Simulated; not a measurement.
Values for one crystal, relaxed and computed with HSE06 in a plane-wave PAW code; other levels are named.

| Quantity | Result |
|---|---|
| Volume per atom | 16.40 Å³ |
| Band gap | 4.57 eV (direct) |
| Conduction-band minimum | at Γ |
| Valence-band maximum | at Γ |
| Pressure derivative B′ | 4.2 |
| Bulk modulus (Birch–Murnaghan fit) | 91.9 GPa |

**Question.** Pick the material that matches.
A) CaO, P6_3/mmc (Ca on 2d, O on 2c)
B) CuI, zinc blende
C) BAs, zinc blende
D) CsBr, CsCl type

**Answer.** A, CaO, P6_3/mmc (Ca on 2d, O on 2c)

The first step of the workflow began from a Materials Project structure, measured or hypothetical; the Crystallography Open Database copy checked does not list it. It is not the phase usual at ambient conditions (space group No. 225). The HSE06 relaxation kept the symmetry of its start; its stability against distortions is not shown here. The hybrid was solved on a coarse mesh, the path and, where they were found, the r²SCAN edge points; its band edges are the extreme levels among these.

Potentials: the later of the program's two PAW sets.
